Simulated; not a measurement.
Q: Monolayer Zn (flat triangular-type, P6/mmm in the vacuum cell, 1 atoms) is relaxed with PBE (plane waves, PAW). What in-plane lattice constant results?

A: a = 2.538 Å.

Electronic character: metallic. Work function: roughly 4.1 to 4.2 eV, depending on the k-mesh.

The layer was typed in or built on a layer type; whether it exists free-standing was not checked. It is flat by the symmetry kept. Symmetry was held in the PBE relaxation; whether a distortion lowers the energy is not shown.

Potentials: the later of the program's two PAW sets.
